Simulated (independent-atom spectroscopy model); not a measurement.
X-ray reflectivity of MoSe₂ / CeO₂ / Si

Calculated: specular X-ray reflectivity by Parratt recursion with Névot-Croce roughness and Henke factors; no beam divergence or background; θ is the grazing angle of incidence, not 2θ. Photon energy 8047.8 eV; layers from the top.

| layer | density (g/cm³) | thickness (nm) | roughness of its top (nm) |
| --- | --- | --- | --- |
| MoSe₂ | 6.26 | 2.3 | 0.64 |
| CeO₂ | 6.85 | 4.22 | 0.71 |
| Si | 2.33 | substrate | 0.55 |

(θ (°), log₁₀ R): (0.100, -0.02), (0.150, -0.04), (0.200, -0.07), (0.250, -0.23), (0.300, -0.39), (0.350, -0.56), (0.400, -0.75), (0.450, -0.97), (0.500, -1.21), (0.550, -1.49), (0.600, -1.80), (0.650, -2.18), (0.700, -2.65), (0.750, -3.27), (0.800, -3.73), (0.850, -3.44), (0.900, -3.20), (0.950, -3.09), (1.000, -3.07), (1.050, -3.12), (1.100, -3.22), (1.150, -3.37), (1.200, -3.58), (1.250, -3.86), (1.300, -4.24), (1.350, -4.83), (1.400, -6.05), (1.450, -5.36), (1.500, -4.82), (1.550, -4.59), (1.600, -4.49), (1.650, -4.46), (1.700, -4.50), (1.750, -4.59), (1.800, -4.73), (1.850, -4.92), (1.900, -5.17), (1.950, -5.52), (2.000, -6.03), (2.050, -7.05), (2.100, -7.15), (2.150, -6.35), (2.200, -6.05), (2.250, -5.91), (2.300, -5.87), (2.350, -5.89), (2.400, -5.96), (2.450, -6.09), (2.500, -6.25), (2.550, -6.48)

The reflectivity stays below one half from 0.3° on. Away from its ends the grid shows 3 minima deeper than 0.02 in log₁₀ R, and log₁₀ R is -6.5 at 2.55°.
